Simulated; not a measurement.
Q: Each is relaxed and computed with plane-wave PAW r²SCAN. Which is the only metal?
A. SrTiO3, cubic perovskite
B. TiO2, P3_121 (Ti on 3a, O on 6c)
C. TiC, P6_3/mmc (Ti on 2c, C on 2d)
D. SiC, 4H polytype

A: C, TiC, P6_3/mmc (Ti on 2c, C on 2d). TiC: metal; TiO2: gap 4.06 eV (direct); SiC: gap 2.60 eV (indirect); SrTiO3: gap 2.27 eV (indirect). Typed or built starts, not in the databases checked: TiC, P6_3/mmc (Ti on 2c, C on 2d). Not the usual ambient phase: TiC, P6_3/mmc (Ti on 2c, C on 2d); TiO2, P3_121 (Ti on 3a, O on 6c). Unstable at this level: TiO2, P3_121 (Ti on 3a, O on 6c); SrTiO3, cubic perovskite. All cells were relaxed under the symmetry of their starts (and spin orders); stability against distortions was not tested throughout. Rows with no word on spin ran without spin polarisation. Scalar-relativistic: spin–orbit coupling is off unless named, which matters more the heavier the elements.

Potentials: the earlier of the program's two PAW sets. The files were generated under PBE; for other functionals the program regenerates the frozen cores, and for LDA and PBEsol the local potential too.
